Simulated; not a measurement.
RuC in space group P-6m2 (No. 187; Ru on 1a, C on 1f) at seven volumes, PBEsol in a plane-wave PAW code, shape and atoms relaxed at each. One row is withheld.

```tsv
V (Å³/atom)	P (GPa)
8.768	42.97
9.057	26.18
9.346	12.04
9.635	-0.02
9.924	?
10.213	-18.78
10.502	-26.02
```

Problem. Fit the shown pressures and predict the withheld one.

Solution. P = (3/2)B₀(x^(7/2) − x^(5/2))[1 + (3/4)(B′ − 4)(x − 1)] with x = (V₀/V)^(2/3). Least squares on the six rows gives V₀ = 9.635 Å³/atom, B₀ = 368 GPa, B′ = 4.55. At V = 9.924, x = 0.9805 and P = -10.17 GPa. The run itself gave -10.21 GPa.

A made-up cell: these elements were put on the sites of a structure type; neither database checked (COD, Materials Project) lists it. Its standing as an ambient phase is unchecked. The cell was relaxed with PBEsol under the symmetry of its start; of distortions, only those at the zone centre were tested. No spin polarisation was allowed.

Potentials: the earlier of the program's two PAW sets. The files were generated under PBE; for other functionals the program regenerates the frozen cores, and for LDA and PBEsol the local potential too.
